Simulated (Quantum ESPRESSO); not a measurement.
Field gradients of K₂LiAlF₆ from a PBE PAW density (pw.x of a modified build of Quantum ESPRESSO, JTH datasets) with the all-electron reconstruction of Petrilli and co-workers. The input of pw.x:

```
&CONTROL
  calculation = 'scf'
  prefix = 'x'
  pseudo_dir = './pseudo'
  outdir = './out'
  tprnfor = .true.
/
&SYSTEM
  ibrav = 0
  nat = 10
  ntyp = 4
  ecutwfc = 45
  ecutrho = 180
  occupations = 'fixed'
  nbnd = 37
/
&ELECTRONS
  conv_thr = 1e-11
/
ATOMIC_SPECIES
K 39.098 K.GGA_PBE-JTH.UPF
Li 6.940 Li.GGA_PBE-JTH.UPF
Al 26.982 Al.GGA_PBE-JTH.UPF
F 18.998 F.GGA_PBE-JTH.UPF
CELL_PARAMETERS angstrom
    0.000000000000     4.009281675000     3.949441650000
    4.009281675000     0.000000000000     3.949441650000
    4.009281675000     4.009281675000     0.000000000000
ATOMIC_POSITIONS crystal
K      0.750000000000     0.750000000000     0.750000000000
K      0.250000000000     0.250000000000     0.250000000000
Li     0.500000000000     0.500000000000     0.500000000000
Al     0.000000000000    -0.000000000000     0.000000000000
F      0.769765431000     0.230234569000     0.230234569000
F      0.230234569000     0.769765431000     0.769765431000
F      0.230234569000     0.769765431000     0.230234569000
F      0.769765431000     0.230234569000     0.769765431000
F      0.233622710800     0.233622710800     0.766377289200
F      0.766377289200     0.766377289200     0.233622710800
K_POINTS automatic
5 5 5 0 0 0
```
The cell was made here from a computed Materials Project entry: strained by -1 % along the cube axis and by +0.5 % across it, atoms relaxed (PBE without dispersion, pw.x of Quantum ESPRESSO, symmetry kept). The parent is K2LiAlF6 in Fm-3m; whether this form has been observed was not checked. Stability against distortions was not tested.

Vzz is the sum of three terms, each taken along its main axis: the smooth valence density, the ions (nucleus and frozen core) with the augmentation charges of all other spheres, and the all-electron minus smooth density in the atom's own sphere. The split hangs on the datasets.  Cores are frozen. Against all-electron runs on small test molecules, this scheme's |Vzz| missed by −6 to +4 % (−29 % in KF) on F.

```csv
site,smooth valence density,ions and other spheres,own sphere,Vzz (a.u.)
"F1 (atoms 5, 6, 7, 8)",-0.010,0.142,(withheld),(withheld)
"F2 (atoms 9, 10)",-0.016,0.150,(withheld),(withheld)
```

**Question.** Fill in the missing entries.

**Answer.** 
- F1 (atoms 5, 6, 7, 8), own sphere: 0.629
- F1 (atoms 5, 6, 7, 8), Vzz (a.u.): 0.761
- F2 (atoms 9, 10), own sphere: 0.634
- F2 (atoms 9, 10), Vzz (a.u.): 0.768
